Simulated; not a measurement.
Is this YF5 stable against decomposition?

All numbers below come from DFT PBE, scalar-relativistic, plane waves, PAW. Settings: cutoff 420 eV, Γ-centred meshes spaced at most about 0.3 Å⁻¹, and about 0.25 Å⁻¹ or finer for metals (2π included), Gaussian smearing. Spin is collinear in cells that carry moments; the others ran without spin or lost their moments.

The zero of energy is the elements' standard structures at the same level (F₂ as a molecule); no fitted shifts are applied.

Temperature and zero-point effects are left out. Another magnetic order may lie lower.

The competitors are the elements and 1 reference phase of this chemical system (from databases or known types: YF3), relaxed at the same level; other known phases may be missing.

The candidate was reached from: HoCu5 type (F-43m).

Space group F-43m (No. 216). a = 6.332 Å, b = 6.332 Å, c = 6.332 Å, α = 90.00°, β = 90.00°, γ = 90.00°
```json
{"atom": "Y", "site": "4a", "symmetry": "-43m", "x": "0.0000", "y": "0.0000", "z": "0.0000"}
{"atom": "F", "site": "4d", "symmetry": "-43m", "x": "0.2500", "y": "0.2500", "z": "0.7500"}
{"atom": "F", "site": "16e", "symmetry": ".3m", "x": "0.6261", "y": "0.1261", "z": "0.8739"}
```

Question: Where does it stand against these competitors?

Answer: Not stable. Its formation energy is -2.159 eV/atom. The lowest competing mixture at this composition is this:

```json
{"phase": "F₂ gas", "space group": "-", "source": "element", "share of atoms": "0.3333", "ΔE_f (eV/atom)": "0.000"}
{"phase": "YF3", "space group": "Pnma (No. 62)", "source": "COD", "share of atoms": "0.6667", "ΔE_f (eV/atom)": "-4.114"}
```

The mixture lies at -2.743 eV/atom, and the candidate lies 0.58 eV/atom above it. The candidate matches no cell in the subsets of the Crystallography Open Database and the Materials Project at hand. Such a cell could exist only far from equilibrium. It carries parallel moments up to 0.5 μB.
